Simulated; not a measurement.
Relaxed SrHfO3 (cubic perovskite):

```xyz
10
Lattice="8.1365 0.0000 0.0000 4.0682 4.0682 0.0000 4.0682 0.0000 4.0682" Properties=species:S:1:pos:R:3 pbc="T T T"
Sr    10.1706     2.0341     2.0341
Sr     6.1024     2.0341     2.0341
Hf     0.0000     0.0000     0.0000
Hf     4.0682     0.0000     0.0000
O      8.1365     2.0341     0.0000
O      4.0682     2.0341     0.0000
O      2.0341     0.0000     0.0000
O      6.1024     0.0000     0.0000
O      8.1365     0.0000     2.0341
O      4.0682     0.0000     2.0341
```

A phonon eigenvector at R = (0.5, 0.5, 0.5) is frozen into this cell: atom i moves by Q times the vector below, so Q is the largest atomic displacement, in Å. The cell is held. It is one choice among 3 degenerate patterns. (q is in reciprocal vectors of the primitive cell; the cell shown is doubled to hold the pattern.)

```tsv
atom	x	y	z
O5	0.000	0.000	-1.000
O6	0.000	0.000	1.000
O9	0.000	1.000	0.000
O10	0.000	-1.000	0.000
```

Atoms not listed stay in place.

All values below come from LDA (plane waves to 420 eV, PAW, scalar-relativistic). k mesh 8×8×8 (Γ-centred), Fermi-Dirac smearing 0.05 eV. Spin-orbit coupling is left out, though Hf is heavy. SrHfO3 is run without spin polarisation. SrHfO3 was relaxed with its symmetry unable to fall.

At one point of the scan the forces (eV/Å) are:

| atom | Fx | Fy | Fz |
|---|---|---|---|
| Sr1 | 0.000 | 0.000 | 0.000 |
| Sr2 | 0.000 | 0.000 | 0.000 |
| Hf3 | 0.000 | 0.000 | 0.000 |
| Hf4 | 0.000 | 0.000 | 0.000 |
| O5 | 0.000 | 0.000 | -0.524 |
| O6 | 0.000 | 0.000 | 0.524 |
| O7 | 0.000 | 0.000 | 0.000 |
| O8 | 0.000 | 0.000 | 0.000 |
| O9 | 0.000 | 0.524 | 0.000 |
| O10 | 0.000 | -0.524 | 0.000 |

Task: Which point is it?
A. Q = 0.330 Å
B. Q = 0.220 Å
C. Q = -0.440 Å
D. Q = -0.550 Å

Result: D, Q = -0.550 Å

(For displaced atoms, the force is minus the slope of the energy, and its curvature is a force constant, which sets phonon frequencies.)
